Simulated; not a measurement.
Settings compared: RbAg2SnSe4

The input file (plane waves):

```yaml
crystal:
  lattice:
    - [-3.6323, 3.828326, 4.256162]
    - [3.6323, -3.828326, 4.256162]
    - [3.6323, 3.828326, -4.256162]
  atoms:
    - { symbol: Rb, position: [0.0, 0.0, 0.0] }
    - { symbol: Sn, position: [0.5, 0.5, 0.0] }
    - { symbol: Ag, position: [0.69269, 0.19269, 0.5] }
    - { symbol: Ag, position: [0.30731, 0.80731, 0.5] }
    - { symbol: Se, position: [0.52386, 0.53313, 0.40103] }
    - { symbol: Se, position: [0.1321, 0.12283, 0.59897] }
    - { symbol: Se, position: [0.47614, 0.87717, 0.00927] }
    - { symbol: Se, position: [0.8679, 0.46687, 0.99073] }
  symmetry: { tolerance: 0.0003 }
kpoints:
  mp_grid: { grid: [4, 4, 4], shift: [0, 0, 0] }
magnetization:
  spin_polarized: false
scf:
  occupations: { method: cold, width: 0.0158 }
hamiltonian:
  pseudopotentials: { kind: paw }
  xc: pbe
basis:
  ecutwfc: 420
output:
  forces: true
  stress: true
  eigenvalues: true
relax:
  max_steps: 40
  cell: {}
```

The command:

```bash
dft run input.yaml --threads 1 --pin off --max-ram 2560MiB --backend cpu --events-out ev --progress --plain --runs-dir out
```

Origin of the cell: a known structure type with other elements, at an estimated volume, so it need not be a known compound.

Output of this run (shortened):

```
Pseudopotentials: kind: paw
Pseudopotential: Rb, paw, valence charge 9, recommended cutoff 420 eV (normal), Rb.paw
Pseudopotential: Sn, paw, valence charge 14, recommended cutoff 420 eV (normal), Sn.paw
Pseudopotential: Ag, paw, valence charge 19, recommended cutoff 420 eV (normal), Ag.paw
Pseudopotential: Se, paw, valence charge 16, recommended cutoff 420 eV (normal), Se.paw
Functional definition: PBE
  exchange = pbe_x(kappa = kappa, mu = beta*pi^2/3)
  correlation = pbe_c(beta = beta)
Crystal: 8 atoms, lattice volume = 236.738 Å³
Basis set: ecut = 420 eV, 4659 PW (Γ), exchange–correlation on 96×96×96 points (8 copies of the dense FFT grid, shifted against one another)
Bands: 75, of which v1, the nominal top of the filled ones, is band 63 counted from 1 (62 counted from 0)
Symmetry: 4 space group operations
[… 10 lines left out …]
Initial density: superposition of atomic densities (neutral atoms: chi_scale 0, normalization atom), corrected by the library's trained network
Functional: x = pbe(κ = 0.804, μ = 0.219515), c = pbe(β = 0.066725)
SCF iter   1: F=—  HF=-46352.238910 eV  Δρ=3.15e-3  dr2=2.78e-2  defer=14
SCF iter   2: F=—  HF=-46352.233464 eV  S|Δr|=    0.00e0  Δρ=1.30e-3  dr2=5.28e-3  defer=102
SCF iter   3: F=—  HF=-46352.233367 eV  S|Δr|=    0.00e0  Δρ=8.16e-4  dr2=2.76e-3  defer=102
SCF iter   4: F=—  HF=-46352.233033 eV  S|Δr|=    0.00e0  Δρ=5.71e-4  dr2=1.34e-3  defer=102
SCF iter   5: F=—  HF=-46352.232789 eV  S|Δr|=    0.00e0  Δρ=2.84e-4  dr2=3.26e-4  defer=102
SCF iter   6: F=—  HF=-46352.232727 eV  S|Δr|=    0.00e0  Δρ=7.38e-5  dr2=1.72e-5  defer=102
SCF iter   7: F=—  HF=-46352.232597 eV  S|Δr|=    0.00e0  Δρ=3.21e-5  dr2=3.85e-6  defer=102
SCF iter   8: F=—  HF=-46352.232596 eV  S|Δr|=    0.00e0  Δρ=7.42e-6  dr2=1.21e-7  defer=102
SCF iter   9: F=-46352.232596 eV  HF=-46352.232596 eV  S|Δr|=    0.00e0  Δρ=3.83e-6  dr2=3.97e-8
relax step   1: F+E_penalty+E_count = -46352.232596 eV  Δ(F+E_penalty+E_count) = +0.000e0 eV  max|allowed force component| = 1.705e-1 eV/Å  Δτ_max = 0.0000 Å  P = -0.656 GPa  Ω = 236.738 Å³ […]
relax step   2: F+E_penalty+E_count = -46352.278390 eV  Δ(F+E_penalty+E_count) = -4.579e-2 eV  max|allowed force component| = 4.350e-2 eV/Å  Δτ_max = 0.0278 Å  P = +0.147 GPa  Ω = 231.962 Å³ […]
relax step   3: F+E_penalty+E_count = -46352.288041 eV  Δ(F+E_penalty+E_count) = -9.651e-3 eV  max|allowed force component| = 2.148e-2 eV/Å  Δτ_max = 0.0248 Å  P = +0.161 GPa  Ω = 233.211 Å³ […]
relax step   4: F+E_penalty+E_count = -46352.291189 eV  Δ(F+E_penalty+E_count) = -3.148e-3 eV  max|allowed force component| = 2.797e-2 eV/Å  Δτ_max = 0.0231 Å  P = +0.020 GPa  Ω = 234.869 Å³ […]
relax step   5: F+E_penalty+E_count = -46352.293921 eV  Δ(F+E_penalty+E_count) = -2.732e-3 eV  max|allowed force component| = 2.734e-2 eV/Å  Δτ_max = 0.0421 Å  P = +0.060 GPa  Ω = 234.235 Å³ […]
relax step   6: F+E_penalty+E_count = -46352.309760 eV  Δ(F+E_penalty+E_count) = -1.584e-2 eV  max|allowed force component| = 4.688e-2 eV/Å  Δτ_max = 0.1968 Å  P = +0.098 GPa  Ω = 234.420 Å³ […]
relax step   7: F+E_penalty+E_count = -46352.322971 eV  Δ(F+E_penalty+E_count) = -1.321e-2 eV  max|allowed force component| = 2.991e-2 eV/Å  Δτ_max = 0.1953 Å  P = +0.121 GPa  Ω = 234.656 Å³ […]
relax step   8: F+E_penalty+E_count = -46352.324949 eV  Δ(F+E_penalty+E_count) = -1.978e-3 eV  max|allowed force component| = 2.552e-3 eV/Å  Δτ_max = 0.0122 Å  P = -0.029 GPa  Ω = 234.937 Å³ […]
relax step   9: F+E_penalty+E_count = -46352.324966 eV  Δ(F+E_penalty+E_count) = -1.669e-5 eV  max|allowed force component| = 8.972e-3 eV/Å  Δτ_max = 0.0116 Å  P = +0.036 GPa  Ω = 234.547 Å³ […]
relax step  10: F+E_penalty+E_count = -46352.325022 eV  Δ(F+E_penalty+E_count) = -7.343e-5 eV  max|allowed force component| = 1.762e-3 eV/Å  Δτ_max = 0.0056 Å  P = +0.003 GPa  Ω = 234.753 Å³ […]
relax step  11: F+E_penalty+E_count = -46352.324585 eV  Δ(F+E_penalty+E_count) = +4.371e-4 eV  max|allowed force component| = 1.572e-3 eV/Å  Δτ_max = 0.0000 Å  P = +0.002 GPa  Ω = 234.753 Å³  stress off target by 7.06e-3 GPa […]
SCF 11 converged in 10 iterations: F = -46352.324585 eV  dr2 = 9.53e-12
basis re-selected at this cell: Δ(F+E_penalty+E_count) = +4.371e-4 eV, ΔP = -0.002 GPa vs the last step (what re-selecting the basis moved, of the pressure what is left beyond the Pulay corre […]
SCF converged after 10 iterations
Stability not checked: this state was not tested for a lower state beside it, because cold or Methfessel-Paxton smearing, or corrected tetrahedra, fill the levels in a way that the test cannot read (fill_not_monotonic; […]
Free energy (F): -46352.324585 eV
Harris-Foulkes:  -46352.324585 eV  (|F-HF|=7.28e-12)
Internal energy: -46352.323774 eV  (E = F + TS)
E sigma→0 (E₀):  -46352.324315 eV
Entropy (-TS):   -0.000812 eV (-0.101 meV/atom)
Fermi energy:    6.786708 eV
--- Per-component energies (eV) ---
  E_band       = -2599.921286
  E_kinetic    = 1905.464554
  E_local      = -19333.514574  (includes V_loc(G=0)·N_el)
  E_nonlocal   = -2077.227325
  E_hartree    = 9172.452251
  E_xc         = -1295.689226
  E_vxc        = -1090.128224  (∫ρ·V_xc dr)
  E_paw        = -22209.895410  (= ΣΔE_a)
  E_vpaw       = -349.418479  (= ΣTr[D̂ρ^β])
  E_aug_tail   = -0.001789  (compensation charges beyond the density's cutoff)
  E_ewald      = -12513.912254
  E_smearing   = -0.000812  (= −TS)
  Σ components = -46352.324585   (vs F -46352.324585, Δ=0.00e0)
--- Forces (eV/Å), atoms counted from 1 ---
  atom   1  Rb     0.000000     0.000000     0.000000
  atom   2  Sn     0.000000     0.000000     0.000000
  atom   3  Ag     0.000000     0.000000     0.000208
  atom   4  Ag     0.000000     0.000000    -0.000208
  atom   5  Se     0.001572     0.001568    -0.001474
  atom   6  Se    -0.001572    -0.001568    -0.001474
  atom   7  Se     0.001572    -0.001568     0.001474
  atom   8  Se    -0.001572     0.001568     0.001474
  max |Σ_I F_I| component: 1.73e-18 eV/Å
--- Stress (GPa, compression-positive) ---
        0.007058       0.000000       0.000000
        0.000000      -0.004118       0.000000
        0.000000       0.000000       0.001705
  P = ⅓ Tr σ = 0.0015 GPa (0.015 kbar)
--- Relaxed structure (10 steps of the walk, 9 accepted, 1 SCFs on fresh bases) ---
  F+E_penalty+E_count = -46352.324585 eV   max|allowed force component| = 1.572e-3 eV/Å   (the final SCF, on the basis selected at the relaxed cell)
  cell:  # Å, volume = 234.7525 Å³
    - [-3.628261, 3.630813, 4.455002]
    - [3.628261, -3.630813, 4.455002]
    - [3.628261, 3.630813, -4.455002]
  atoms:
    - { symbol: Rb, position: [-2.996e-19, -2.999e-19, 0.0] }
    - { symbol: Sn, position: [0.5, 0.5, 0.0] }
    - { symbol: Ag, position: [0.749754, 0.249754, 0.500000] }
    - { symbol: Ag, position: [0.250246, 0.750246, 0.500000] }
    - { symbol: Se, position: [0.528319, 0.528366, 0.403939] }
    - { symbol: Se, position: [0.124427, 0.124380, 0.596061] }
    - { symbol: Se, position: [0.471681, 0.875620, 4.680e-5] }
    - { symbol: Se, position: [0.875573, 0.471634, 0.999953] }
```

The same input was run again with these changes:

1. `scf.eigensolver.kind` default → davidson; `basis.precision` default → f64; `scf.lower_state_search` default → standard; `scf.convergence.dr2_threshold` default → 1.0e-11
2. `basis.ecutwfc` 420 → "550 eV"
3. `scf.mixing.algorithm` default → anderson; `scf.mixing.beta` default → 0.05; `scf.mixing.ndim` default → 2; `kpoints.mp_grid.grid` [4, 4, 4] → [3, 3, 3]
4. `basis.ecutwfc` 420 → "40 Ry/bohr"; `scf.max_iter` default → 100

```json
{"run": "base", "end": "converged", "SCF iterations": "92", "volume (Å³/atom)": "29.34", "max force component (eV/Å)": "0.002", "gap on mesh (eV)": "–", "moment (μB)": "–", "ΔE(σ→0) (meV/atom)": "0"}
{"run": "1", "end": "converged", "SCF iterations": "140", "volume (Å³/atom)": "29.34", "max force component (eV/Å)": "0.002", "gap on mesh (eV)": "–", "moment (μB)": "–", "ΔE(σ→0) (meV/atom)": "0.00"}
{"run": "2", "end": "converged", "SCF iterations": "90", "volume (Å³/atom)": "29.34", "max force component (eV/Å)": "0.002", "gap on mesh (eV)": "–", "moment (μB)": "–", "ΔE(σ→0) (meV/atom)": "-1.00"}
{"run": "3", "end": "converged", "SCF iterations": "485", "volume (Å³/atom)": "29.34", "max force component (eV/Å)": "0.003", "gap on mesh (eV)": "–", "moment (μB)": "–", "ΔE(σ→0) (meV/atom)": "-0.30"}
{"run": "4", "end": "input refused", "SCF iterations": "0", "volume (Å³/atom)": "–", "max force component (eV/Å)": "–", "gap on mesh (eV)": "–", "moment (μB)": "–", "ΔE(σ→0) (meV/atom)": "–"}
```

Energies are compared only where functional, datasets, charge and starting cell are the same.

Caveats of the base run: no moments, though an odd count or open d shells may carry them; the k mesh is coarse if the cell is a metal; the relaxation held the start's symmetry, so the end may be a saddle point.

Run 1: the end state was compared with a single point and may differ.

The base run ran for 4 min on 1 thread of Intel(R) Xeon(R) Platinum 8488C (Sapphire Rapids), with other jobs on the host, peak memory 0.7 GiB, from the program's own first density.
